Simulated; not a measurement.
## Polymorphs of ZrTi2O6

The calculation used DFT PBE, scalar-relativistic, plane waves, PAW. Settings: cutoff 420 eV, Γ-centred meshes spaced at most about 0.3 Å⁻¹ (2π included), Gaussian smearing. No spin polarisation.

The zero of energy is the elements' standard structures at the same level (O₂ as a molecule); no fitted shifts are applied.

Temperature and zero-point effects are left out. The comparison covers the computed candidates alone. Kohn–Sham gaps at this level usually fall short of measured ones.

Invented guesses were relaxed alike, and ends that match in structure were merged. ΔE counts from the first row. Coordination counts O atoms around Ti and Zr (those within 1.25 times the shortest such distance or 1.15 times the sum of covalent radii). The ends were matched against large subsets of the Crystallography Open Database and the Materials Project, so a missing match doesn't prove that a structure is unreported.

```csv
#,reached from,type and space group,atoms,Å³/atom,coordination,ΔE (meV/atom),gap on mesh (eV),in databases,checks
1,Zr/Ti ordered on a cell of TiO2,C2 (No. 5),9,21.8,"Zr 4, Ti 4",0,3.67,no match,no imaginary mode at Γ (other wave vectors untested)
2,Zr and Ti ordered on fluorite sites,P-3m1 (No. 164),9,10.0,"Zr 8, Ti 8",144,1.57,no match,-
3,Zr and Ti ordered on fluorite sites,I4/mmm (No. 139),9,10.0,"Zr 8, Ti 8",162,1.29,no match,-
```

The lowest: Space group C2 (No. 5), monoclinic, a = 10.402 Å, b = 5.813 Å, c = 6.488 Å, β = 90.2°. Zr is surrounded by 4 O at 1.97 Å; around Ti lie 4 O at 1.82 Å; around O on its first site lie 1 Ti at 1.82 Å and 1 Zr at 1.97 Å; around O on its second site lie 2 Ti at 1.82 Å; O on its third site has 1 Ti at 1.82 Å and 1 Zr at 1.97 Å. Its energy over the elements is −3.072 eV/atom. A negative formation energy is needed for stability but isn't enough: competing phases decide. An observed structure of this formula, if there is one, may be missing.

```cif
data_structure
_symmetry_space_group_name_H-M 'C2'
_symmetry_Int_Tables_number 5
_cell_length_a 10.4018
_cell_length_b 5.8127
_cell_length_c 6.4884
_cell_angle_alpha 90.000
_cell_angle_beta 90.198
_cell_angle_gamma 90.000
_cell_volume 392.30
loop_
_atom_site_label
_atom_site_type_symbol
_atom_site_symmetry_multiplicity
_atom_site_Wyckoff_symbol
_atom_site_fract_x
_atom_site_fract_y
_atom_site_fract_z
_atom_site_occupancy
Zr1 Zr 2 a 0.00000 0.50313 0.00000 1
Ti1 Ti 4 c 0.74984 0.74856 0.33809 1
O1 O 4 c 0.61157 0.81313 0.17631 1
O2 O 4 c 0.78130 0.99423 0.50545 1
O3 O 4 c 0.61206 0.19251 0.82512 1
```

The second: Space group P-3m1 (No. 164), trigonal, a = 3.520 Å, c = 8.395 Å. Around Zr lie 8 O at 2.18–2.25 Å, 6 Zr at 3.52 Å and 6 Ti at 3.53 Å; around Ti lie 1 O at 1.98 Å, 7 O at 2.11–2.13 Å, 3 Ti at 3.31 Å, 6 Ti at 3.52 Å and 3 Zr at 3.53 Å; O on its first site has 1 Ti at 1.98 Å, 3 Ti at 2.13 Å and 6 O at 2.40–2.43 Å; around O on its second site lie 3 Ti at 2.13 Å, 1 Zr at 2.25 Å and 6 O at 2.40–2.50 Å; 1 more site not described. Counting O atoms around Ti and Zr, the first has Zr 4, Ti 4 and the second has Zr 8, Ti 8. Shaken at random and relaxed again, row 1 came back. Cells without such a test can be saddle points. Some structure types and database cells were kept out of the candidates from the start, so a known form may be missing.
